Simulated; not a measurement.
## Does relaxation matter for the field gradients of PtCCl₂O?

Start: an entry of the Crystallography Open Database (COD; perhaps a calculated or model structure), taken as it stands.

Space group P4_2/m (No. 84); a = 11.1830, c = 3.5250 Å.

| site | Wyckoff | site symmetry | x | y | z |
| --- | --- | --- | --- | --- | --- |
| Pt | 4j | m.. | 0.3915 | 0.1090 | 0.0000 |
| C | 4j | m.. | 0.2260 | 0.1030 | 0.0000 |
| Cl9 | 4j | m.. | 0.5957 | 0.1045 | 0.0000 |
| Cl13 | 4j | m.. | 0.3826 | 0.2987 | 0.0000 |
| O | 4j | m.. | 0.1300 | 0.1000 | 0.0000 |

One atom of each set is listed.

Computed with an electronic-structure code: DFT, PBE, plane waves and PAW, scalar-relativistic, 420 eV cutoff, Γ-centred 3×3×9 k-points, Fermi–Dirac smearing 0.05 eV.

The largest force at the start is 10 eV/Å. Relaxing the ions at fixed cell moves them by 0.290 Å at most (atom 17, O) and 0.178 Å rms. End positions:

Pt (0.3861, 0.1099, 0.0000)
C (0.2233, 0.1175, 0.0000)
Cl9 (0.5985, 0.1023, 0.0000)
Cl13 (0.3931, 0.3138, 0.0000)
O (0.1207, 0.1242, 0.0000)

| site | moved (Å) | first shell before | first shell after | V_zz before (10²¹ V/m²) | η before |
| --- | --- | --- | --- | --- | --- |
| Pt | 0.061 | 1 C at 1.85 Å, 3 Cl at 2.12–2.39 Å; also 1 O at 2.93 Å | 1 C at 1.82 Å, 3 Cl at 2.28–2.38 Å; also 1 O at 2.97 Å | 8.85 | 0.47 |
| C | 0.165 | 1 O at 1.07 Å, 1 Pt at 1.85 Å, angle 180° | 1 O at 1.15 Å, 1 Pt at 1.82 Å, angle 179° | -6.32 | 0.08 |
| Cl9 | 0.040 | 2 Pt at 2.28–2.39 Å, angle 95° | 2 Pt at 2.38 Å, angle 96° | -18.77 | 0.46 |
| Cl13 | 0.205 | 1 Pt at 2.12 Å | 1 Pt at 2.28 Å | 31.8 | 0.03 |
| O | 0.290 | 1 C at 1.07 Å | 1 C at 1.15 Å | -4.73 | 0.27 |

Problem. What are V_zz and η after the relaxation?

Solution. 

```tsv
site	V_zz after	η after	change of V_zz
Pt	9.39	0.81	+0.54
C	-5.55	0.08	+0.77
Cl9	-20.0	0.51	-1.24
Cl13	34.7	0.03	+2.90
O	-0.76	0.90	+3.97
```

The largest change of V_zz is on O, from -4.73 to -0.76. The whole tensor moves most on Cl13, by 6.66 along its most changed direction. In per cent, |V_zz| changes by +6 on Pt, -12 on C, +7 to +9 on Cl, -84 on O (all sites that start above 0.5). Where |V_zz| stays above 0.1 and the axes keep their order, η moves most on O, from 0.27 to 0.90. On Pt V_xx and V_yy change places (or their axes turn by over 50°), so the two values of η hide a larger change. Forces this large mark an entry whose positions are poorly determined or wrongly transcribed.

Spin–orbit coupling is left out, which by the program's warning shifts gradients at and beside heavy atoms such as Pt by some per cent, and by up to a factor of two.
Before: The database positions are far from the calculated equilibrium, so these values describe the entry as written and may be far from the real compound's.
After: The database positions were far from equilibrium, so the relaxed structure may not be the compound's real one.

Cost: of two timed runs behind this (inputs of 20 atoms), the shorter needed 35 s of wall time and the longer 2 min, on 2 threads of Arm Neoverse V2. Launch command: `dft run input.yaml --threads 2 --pin off --max-ram 5120MiB --backend cpu --events-out ev --progress --plain --runs-dir out`. The hosts were shared, and the program was a development build.
